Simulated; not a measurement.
An input and the part of its output that reports the observables at the nuclei.

The cell is a Materials Project structure (computed, not necessarily an observed phase), taken as it stands.

```yaml
crystal:
  lattice:
    - [7.73490025, 0.0, 0.0]
    - [0.0, 6.40032883, 0.0]
    - [0.0, 0.0, 7.28969304]
  atoms:
    - { symbol: Sn, position: [0.87225796, 0.75, 0.24593096] }
    - { symbol: Sn, position: [0.37225796, 0.75, 0.25406904] }
    - { symbol: Sn, position: [0.12774204, 0.25, 0.75406904] }
    - { symbol: Sn, position: [0.62774204, 0.25, 0.74593096] }
    - { symbol: P, position: [0.12812542, 0.75, 0.87352343] }
    - { symbol: P, position: [0.62812542, 0.75, 0.62647657] }
    - { symbol: P, position: [0.87187458, 0.25, 0.12647657] }
    - { symbol: P, position: [0.37187458, 0.25, 0.37352343] }
    - { symbol: O, position: [0.96122062, 0.75, 0.98721625] }
    - { symbol: O, position: [0.46122062, 0.75, 0.51278375] }
    - { symbol: O, position: [0.03877938, 0.25, 0.01278375] }
    - { symbol: O, position: [0.53877938, 0.25, 0.48721625] }
    - { symbol: O, position: [0.13094703, 0.93911642, 0.74605526] }
    - { symbol: O, position: [0.63094703, 0.56088358, 0.75394474] }
    - { symbol: O, position: [0.86905297, 0.43911642, 0.25394474] }
    - { symbol: O, position: [0.36905297, 0.06088358, 0.24605526] }
    - { symbol: O, position: [0.86905297, 0.06088358, 0.25394474] }
    - { symbol: O, position: [0.36905297, 0.43911642, 0.24605526] }
    - { symbol: O, position: [0.13094703, 0.56088358, 0.74605526] }
    - { symbol: O, position: [0.63094703, 0.93911642, 0.75394474] }
    - { symbol: O, position: [0.28843801, 0.75, 0.99536649] }
    - { symbol: O, position: [0.78843801, 0.75, 0.50463351] }
    - { symbol: O, position: [0.71156199, 0.25, 0.00463351] }
    - { symbol: O, position: [0.21156199, 0.25, 0.49536649] }
    - { symbol: F, position: [0.12049727, 0.75, 0.34686954] }
    - { symbol: F, position: [0.62049727, 0.75, 0.15313046] }
    - { symbol: F, position: [0.87950273, 0.25, 0.65313046] }
    - { symbol: F, position: [0.37950273, 0.25, 0.84686954] }
kpoints:
  mp_grid: { grid: [3, 3, 3] }
scf:
  occupations: { method: fermi_dirac, width: 0.02 }
hamiltonian:
  xc: r2scan
  pseudopotentials: { kind: paw }
output:
  forces: true
  stress: true
  populations: true
  efg:
    quadrupole_moments_barn: { Sn: -0.132, O: -0.02558 }
    contact_densities: true
```

The quadrupole moment typed for Sn is that of the 23.9 keV Mössbauer state of ¹¹⁹Sn; the ground state has I = 1/2 and no quadrupole moment.

```sh
dft run input.yaml --threads 1 --pin off --max-ram 2560MiB --backend cpu --events-out ev --progress --plain --runs-dir out
```

Of the output, the block on the nuclei alone is shown; the set-up, the SCF iterations, energies, forces and stress are cut. One atom of each set with nearly equal values is shown.

```
--- PAW observables at the nuclei: V_zz in 10²¹ V/m², potentials from the cell's mean, atoms counted from 1 ---
  atom   1  Sn V_zz =   +18.210837   η = 0.1730   by run symmetry: allowed   C_q = -58.1244 MHz
            electrostatic potential = -8168.151635 V   contact ρ = 1235412.583572 e/Å³
  atom   5  P  V_zz =    +0.860977   η = 0.9791   by run symmetry: allowed
            electrostatic potential = -1488.910733 V   contact ρ = 15980.953230 e/Å³
  atom   9  O  V_zz =   +12.158354   η = 0.2507   by run symmetry: allowed   C_q = -7.5202 MHz
            electrostatic potential = -621.263201 V   contact ρ = 2150.253986 e/Å³
  atom  13  O  V_zz =   +12.200153   η = 0.2506   by run symmetry: allowed   C_q = -7.5461 MHz
            electrostatic potential = -621.363151 V   contact ρ = 2150.243917 e/Å³
  atom  21  O  V_zz =   +12.401480   η = 0.2632   by run symmetry: allowed   C_q = -7.6706 MHz
            electrostatic potential = -621.337904 V   contact ρ = 2149.945376 e/Å³
  atom  25  F  V_zz =   +13.923391   η = 0.2604   by run symmetry: allowed
            electrostatic potential = -737.121299 V   contact ρ = 3120.444885 e/Å³
```

The run took 54 s of wall time (54 s of CPU time) and 1.5 GiB at its peak, on 1 thread of Intel Xeon Platinum 8488C (Sapphire Rapids) (x86_64; 2 cores open to the job, memory cap 2.5 GiB, no GPU), a shared host with a load of 0.1 a core.

The largest force is 0.3 eV/Å, so the atoms aren't at the calculated equilibrium and relaxing them would move these values. Without spin–orbit coupling (the program notes it for Sn) the gradients can shift by some per cent, and by up to a factor of two, as the program warns. With these PAW files V_zz is typically within 2 to 3 % of all-electron values, but misses above 10 % occur on Sn.
